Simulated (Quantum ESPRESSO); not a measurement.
# Electric field gradients in NaPF6 (changed cell)

```
NaF6P
1.0
    0.00000     3.81595     3.93159
    3.81595     0.00000     3.93159
    3.81596     3.81596     0.00000
Na P F
1 1 6
Direct
  0.50000   0.50000   0.50000
  0.00000   0.00000   0.00000
  0.79219   0.79219   0.20781
  0.20781   0.20781   0.79219
  0.21326   0.78674   0.78674
  0.78674   0.21326   0.21326
  0.78674   0.21326   0.78674
  0.21326   0.78674   0.21326
```
The cell was made here from a computed Materials Project entry: strained by +2 % along the cube axis and by -1 % across it, atoms relaxed (PBE without dispersion, pw.x of a modified build of Quantum ESPRESSO, symmetry kept). The parent is NaPF6 in Fm-3m; whether this form has been observed was not checked. Stability against distortions was not tested.

Computed: field gradients by the PAW reconstruction of the field gradient on a scalar-relativistic PBE ground state (Quantum ESPRESSO, JTH datasets), 30 Ha, k-mesh 5×5×5 through Γ.

```tsv
site	site symmetry	Vzz (a.u.)	η_Q	∣C_Q∣ (MHz)
Na (atom 1)	4/mmm	0.056	0.00	1.37 (²³Na)
P (atom 2)	4/mmm	under 0.02	–	–
F1 (atoms 3, 4)	4mm	2.117	0.00	–
F2 (atoms 5, 6, 7, 8)	m2m	2.090	0.00	–
```

Quadrupole moments taken as inputs (sizes, barn, from the tables of PySCF and pymatgen): ²³Na 0.104.

Principal values are ordered |Vxx| ≤ |Vyy| ≤ |Vzz|, η = (Vxx − Vyy)/Vzz, and C_Q = eQVzz/h is given by its size. Cores are frozen. Against all-electron runs on small test molecules, this scheme's |Vzz| missed by −6 to +4 % (−29 % in KF) on F. Na had no test against all-electron runs.
